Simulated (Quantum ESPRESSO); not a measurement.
# Planted mistakes on one cell of PSiF3O3

These are calculations, not measurements. They come from pw.x of Quantum ESPRESSO 7.5, a plane-wave density functional program, with PseudoDojo standard norm-conserving files (v0.5 for PBE, v0.4.1 for LDA and PBEsol). The cells are made up: elements, strain and atom displacements were drawn at random, and nothing was relaxed. There is no spin polarisation, spin-orbit coupling or dispersion term.

The cell has 9 sites of a quartz lattice. Sites 1 to 3 hold P Si empty; sites 4 to 9 hold F O F F O O. Cell vectors in Å: (5.009, -0.045, -0.064); (-2.544, 4.333, 0.046); (-0.071, 0.017, 5.675). Settings: PBE, cutoff 1143 eV, 5 x 5 x 4 k mesh shifted by half a step, Fermi-Dirac smearing of 0.025 eV.

The intended run has a self-consistency threshold of 1e-07 eV, a smearing term of 0.000 eV, a pressure of -10.09 GPa and 12 iterations. Each further run changes one thing: all lengths scaled by 1.0117; atoms of sites 4 and 8 exchanged; cutoff 778 eV; files of PBEsol; k mesh 2 x 2 x 2; one electron added; smearing 0.75 eV; threshold 0.1 eV. A coarse mesh keeps the shift, and a charged cell sits in a uniform background.

| run | change of free energy (eV) | smearing term -TS (eV) | change of P (GPa) | largest change of a force component (eV/Å) | iterations |
| --- | --- | --- | --- | --- | --- |
| A | 1.572 | 0.000 | -14.07 | 0.028 | 12 |
| B | 4.544 | 0.000 | 4.25 | 8.953 | 13 |
| C | -0.010 | 0.000 | 0.00 | 0.053 | 12 |
| D | 4.779 | -0.007 | 21.98 | 2.499 | 12 |
| E | -0.386 | -1.288 | 2.60 | 1.268 | 12 |
| F | 0.310 | 0.000 | -2.61 | 0.651 | 12 |
| G | 12.143 | 0.000 | -2.30 | 0.220 | 12 |
| H | 0.052 | 0.000 | -0.12 | 0.219 | 5 |

A rerun of the intended cell at 1437 eV and k mesh 7 x 7 x 6 moved values by no more than 0.003 eV in the cell's energy, 0.02 GPa in stress and 0.002 eV/Å in force.

Question: which change belongs to which run?

## Worked reading

Run H has the fewest iterations, as a run stopped early does. Run E has the largest smearing term, as wide smearing gives. Run A has a higher energy and the largest fall in pressure, as too small a basis gives. Run F changes the volume by a factor of 1.0355; minus its pressure change over the logarithm of that factor, 75 GPa, is a rough bulk modulus with clamped atoms. Energies from files of another functional, or of a charged cell, have another zero and say nothing on stability; the pressure of a charged cell rests on the program's zero of potential too.

## Key

```
run,change
A,cutoff 778 eV
B,atoms of sites 4 and 8 exchanged
C,k mesh 2 x 2 x 2
D,one electron added
E,smearing 0.75 eV
F,all lengths scaled by 1.0117
G,files of PBEsol
H,threshold 0.1 eV
```